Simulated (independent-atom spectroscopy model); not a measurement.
Calculated for a thin film: kinematic factor at the mean atomic weight, Rutherford cross section in the laboratory frame with L'Ecuyer screening, area = atoms × cross section. Energy loss, isotope splitting and nuclear resonances are left out, resolution is ideal, and atoms about as light as the ion give no peak. Conditions: 1.5 MeV ⁴He ions, scattering angle 170°.

Q: Which composition gives this spectrum?

| energy (keV) | relative intensity |
| --- | --- |
| 1168 | 23.4 |
| 1316 | 96.6 |
| 1344 | 100.0 |

In this model the signal per atom, relative to the largest, is 0.234 for the peak at 1168, 0.724 for the peak at 1316, 1.00 for the peak at 1344.

A. Nd₃Cu₃Sb₄
B. NdCuSb₂
C. Nd₂Cu₃Sb₄
D. Nd₂Cu₃Sb

A: A. Assignments: 1168 Cu, 1316 Sb, 1344 Nd. Intensity over signal per atom gives Cu 23.4/0.234 ≈ 100, Sb 96.6/0.724 ≈ 130, Nd 100.0/1.00 ≈ 100, in the ratio 3 : 4 : 3.
